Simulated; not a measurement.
The relaxed structure here is a generated cell of PbO2: the first start was made by placing the elements on the sites of a structure type, and the end was not matched to a known phase here, so it may be hypothetical. Known forms of PbO2 include space group No. 136.

One stationary structure of PbO$_{2}$. The numbers are results of PBE (plane waves to 420 eV, PAW, scalar-relativistic), not measurements.

```
CELL_PARAMETERS angstrom
      3.77922     0.00000     0.00000
      0.00000     3.77922     0.00000
      0.00000     0.00000     5.75654
ATOMIC_POSITIONS crystal
  Pb 0.00000 0.00000 0.00000
  Pb 0.50000 0.50000 0.50000
  O  0.00000 0.50000 0.18539
  O  0.00000 0.50000 0.68539
  O  0.50000 0.00000 0.31461
  O  0.50000 0.00000 0.81461
```

### Question
Find the space group and the Wyckoff positions (tolerance 0.01 Å).

### Answer
Space group P4₂/nmc, origin choice 1 (No. 137); a = b = 3.779 Å, c = 5.757 Å, α = β = γ = 90.00°

```tsv
atom	site	symmetry	x	y	z
Pb	2a	-4m2	0.0000	0.0000	0.0000
O	4d	2mm.	0.0000	0.5000	0.1854
```

### Question
Give the shortest distances between elements (the closest pairs, up to four, under 3.6 Å).

### Answer
O–Pb 2.17 Å; O–O 2.77 Å.

The volume per atom comes out as 13.70 Å³, the density comes out as 9.66 g/cm³ and the band gap comes out as no gap on the sampled points, where the bands overlap only slightly; such a result is sensitive to mesh and level.

No spin polarisation in the result.

The run could not lose the symmetry of its start, so the end can be a saddle point.
